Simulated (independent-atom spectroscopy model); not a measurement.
## X-ray reflectivity of WS₂ / GaAs / PbS / ZnSe / SiC

Model calculation of the specular X-ray reflectivity by Parratt recursion with Névot-Croce roughness and Henke factors; no beam divergence or background; θ is the grazing angle of incidence, not 2θ. Photon energy 8047.8 eV; layers from the top.

```
layer  density (g/cm³)  thickness (nm)  roughness of its top (nm)
  WS₂             6.81            9.88                       0.59
 GaAs             4.96            8.56                       0.93
  PbS             6.61             2.4                        0.3
 ZnSe             4.76            2.97                       0.45
  SiC             3.21       substrate                       0.89
```

(θ (°), log₁₀ R): (0.090, -0.02), (0.130, -0.02), (0.170, -0.03), (0.210, -0.05), (0.250, -0.07), (0.290, -0.12), (0.330, -0.33), (0.370, -0.75), (0.410, -0.80), (0.450, -1.07), (0.490, -1.71), (0.530, -2.27), (0.570, -2.00), (0.610, -2.04), (0.650, -2.33), (0.690, -2.61), (0.730, -2.53), (0.770, -2.42), (0.810, -2.46), (0.850, -2.70), (0.890, -3.22), (0.930, -3.75), (0.970, -3.28), (1.010, -3.07), (1.050, -3.17), (1.090, -3.59), (1.130, -4.07), (1.170, -3.65), (1.210, -3.42), (1.250, -3.48), (1.290, -3.83), (1.330, -4.61), (1.370, -4.50), (1.410, -4.08), (1.450, -4.03), (1.490, -4.25), (1.530, -4.65), (1.570, -4.79), (1.610, -4.60), (1.650, -4.55)

The reflectivity stays below one half from 0.33° on. Away from its ends the grid shows 6 minima deeper than 0.02 in log₁₀ R, and log₁₀ R is -4.6 at 1.65°.
